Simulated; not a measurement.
SiO2 in space group I-42d (No. 122; Si on 4a, O on 8d) at seven volumes, plane-wave PAW r²SCAN, shape and atoms relaxed at each. One row is withheld.

```json
[
 {"V (Å³/atom)": "13.567", "P (GPa)": "2.48", "gap on the k-mesh (eV)": "6.93"},
 {"V (Å³/atom)": "14.015", "P (GPa)": "?", "gap on the k-mesh (eV)": "?"},
 {"V (Å³/atom)": "14.462", "P (GPa)": "0.76", "gap on the k-mesh (eV)": "6.68"},
 {"V (Å³/atom)": "14.909", "P (GPa)": "0.01", "gap on the k-mesh (eV)": "6.56"},
 {"V (Å³/atom)": "15.356", "P (GPa)": "-0.68", "gap on the k-mesh (eV)": "6.44"},
 {"V (Å³/atom)": "15.804", "P (GPa)": "-1.35", "gap on the k-mesh (eV)": "6.33"},
 {"V (Å³/atom)": "16.251", "P (GPa)": "-1.81", "gap on the k-mesh (eV)": "6.23"}
]
```

Question: Fit the shown pressures and predict the withheld one.

Answer: P = (3/2)B₀(x^(7/2) − x^(5/2))[1 + (3/4)(B′ − 4)(x − 1)] with x = (V₀/V)^(2/3). Least squares on the six rows gives V₀ = 14.907 Å³/atom, B₀ = 23.8 GPa, B′ = 2.34. At V = 14.015, x = 1.0420 and P = 1.57 GPa. The run itself gave 1.55 GPa.

Question: Do the same for the gap.

Answer: A parabola in y = ln(V/V₀) gives E_g = 6.56 + (-3.9)y + (1)y² eV; at y = -0.0617 that is 6.80 eV. The run gave 6.80 eV.

The workflow started from a Materials Project entry (that database holds measured and hypothetical structures alike); the Crystallography Open Database copy checked does not list it. It is not the phase usual at ambient conditions (α-quartz, space group No. 152 or its mirror image 154). Symmetry was held in the r²SCAN relaxation; its stability against distortions is not shown here.

Potentials: the later of the program's two PAW sets.
